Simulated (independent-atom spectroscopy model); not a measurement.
## X-ray reflectivity of C / SrTiO₃

Model calculation of the specular X-ray reflectivity by Parratt recursion with Névot-Croce roughness and Henke factors; no beam divergence or background; θ is the grazing angle of incidence, not 2θ. Photon energy 8047.8 eV; layers from the top.

```
 layer  density (g/cm³)  thickness (nm)  roughness of its top (nm)
     C              2.2            1.85                        0.1
SrTiO₃             5.12       substrate                       0.35
```

(θ (°), log₁₀ R): (0.100, -0.01), (0.150, -0.02), (0.200, -0.02), (0.250, -0.04), (0.300, -0.11), (0.350, -0.85), (0.400, -1.32), (0.450, -1.66), (0.500, -1.95), (0.550, -2.20), (0.600, -2.43), (0.650, -2.65), (0.700, -2.87), (0.750, -3.07), (0.800, -3.28), (0.850, -3.50), (0.900, -3.72), (0.950, -3.95), (1.000, -4.21), (1.050, -4.50), (1.100, -4.84), (1.150, -5.30), (1.200, -6.05), (1.250, -7.58), (1.300, -5.97), (1.350, -5.50), (1.400, -5.24), (1.450, -5.08), (1.500, -4.97), (1.550, -4.89), (1.600, -4.83), (1.650, -4.79), (1.700, -4.76), (1.750, -4.75), (1.800, -4.74), (1.850, -4.74), (1.900, -4.74), (1.950, -4.75), (2.000, -4.77), (2.050, -4.79)

The reflectivity stays below one half from 0.35° on. Away from its ends the grid shows 1 minimum deeper than 0.02 in log₁₀ R, and log₁₀ R is -4.8 at 2.05°.
